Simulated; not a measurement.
BeAg, first-principles data

BeAg:
Space group Pm-3m (No. 221); a = b = c = 2.931 Å, α = β = γ = 90.00°

| atom | site | symmetry | x | y | z |
|---|---|---|---|---|---|
| Be | 1a | m-3m | 0.0000 | 0.0000 | 0.0000 |
| Ag | 1b | m-3m | 0.5000 | 0.5000 | 0.5000 |

Space group Pm-3m (No. 221), CsCl type; conventional cell a = 2.9312 Å, b = 2.9312 Å, c = 2.9312 Å, α = 90.00°, β = 90.00°, γ = 90.00°.

Method: DFT-r²SCAN with PAW potentials. The cell and atoms are relaxed at this level. Other levels are named where they apply.

Cell and energy:

- Volume per atom = 12.59 Å³
- Density = 7.71 g/cm³
- Formation energy from the elements (no fitted shifts) = 0.18 eV/atom

Electronic structure:

Electronic character: metallic (no gap)
Density of states at the Fermi level: 0.23 states/eV per atom (mean over ±0.08 eV)
Gap with spin–orbit coupling: none (metallic)

Mechanics:

Bulk modulus (Birch–Murnaghan fit): 128 GPa
Pressure derivative B′: 4.7
Elastic constants (relaxed ions, GPa): C11 = 171, C12 = 107, C44 = 78.9
Mechanical stability: stable (all eigenvalues of C positive)
Hill bulk and shear moduli: 128 and 55.1 GPa
Young's modulus: 145 GPa
Poisson's ratio: 0.31
Debye temperature from the elastic constants: 383 K

Charges:

- Bader charges: Be +1.24, Ag -1.24 e

The start of the workflow was typed in or built on a structure type; neither database checked (COD, Materials Project) lists it. It is a hypothetical cell. The cell was relaxed with r²SCAN under the symmetry of its start; whether a distortion lowers the energy is not shown. The run is not spin-polarised. Its formation energy is positive at this level, so it is unstable against separation into the elements and at best metastable. As this level gives no gap, shear constants depend on the k-mesh and smearing (Fermi–Dirac, 0.1 eV here). The references are the lowest solids computed at this level, not always the standard phases. Spin–orbit coupling is left out wherever it is not named.

Potentials: the earlier of the program's two PAW sets. The files were generated under PBE; for other functionals the program regenerates the frozen cores, and for LDA and PBEsol the local potential too.
